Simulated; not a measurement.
**ZrO2 (I4_1/amd), frozen normal mode**

Theory: DFT LDA, scalar-relativistic, plane waves, PAW. The runs took a 420 eV cutoff, a Γ-centred 8×8×8 mesh and Gaussian smearing (0.05 eV). No spin polarisation. Energies are free energies at this smearing, counted from the undisturbed cell; pressure is positive in compression.

Zero of the scan (relaxed at this level; this form isn't the usual structure):

```xyz
6
Lattice="-1.9854 1.9854 5.2898 1.9854 -1.9854 5.2898 1.9854 1.9854 -5.2898" Properties=species:S:1:pos:R:3 pbc="T T T"
Zr    0.0000    0.0000    0.0000
Zr    0.0000    1.9854    2.6449
O     0.0000    0.0000    8.4492
O     0.0000    0.0000    2.1304
O     0.0000    1.9854    4.7754
O     0.0000    1.9854    0.5145
```

A zone-centre mode of this cell is frozen in: each atom moves by x times its row below, so x is the largest displacement.
```
atom ux uy uz
 Zr1  0.000  0.000   0.000
 Zr2  0.000  0.000   0.000
  O3  0.000  0.000   1.000
  O4  0.000  0.000  -1.000
  O5  0.000  0.000   1.000
  O6  0.000  0.000  -1.000
```

```
  x (Å)  ΔE (meV/cell) force along the mode (eV/Å) pressure (GPa) gap on the mesh (eV)
-0.2000         1466.0                        15.20             6.0                  2.77
-0.1000          356.5                         7.20             1.5                  3.50
 0.0000            0.0                         0.00             0.0                  3.91
 0.0250           22.1                        -1.77             0.1                  3.89
 0.0500           88.5                        -3.55             0.4                  3.79
 0.0750          199.7                        -5.35             0.8                  3.65
 0.1250          559.9                        -9.09             2.3                  3.33
 0.1500          811.4                       -11.04             3.3                  3.15
 0.1750         1112.8                       -13.08             4.6                  2.96
```

By symmetry 0.2000 repeats -0.2000, -0.1500 repeats 0.1500, 0.1000 repeats -0.1000, -0.0500 repeats 0.0500 in energy, with the opposite slope along the path.

Timing: 9 of the runs behind this (LDA single point; inputs of 6 atoms) took 6.5 to 19 s of wall time each (median 12 s), on 2 threads of Intel Xeon Platinum 8375C (Ice Lake) or Intel Xeon at 2.5 GHz (Skylake/Cascade Lake). Launch command: `dft run input.yaml --threads 2 --pin off --max-ram 5120MiB --backend cpu --events-out ev --progress --plain --runs-dir out`. The hosts were shared, and the program was a development build.
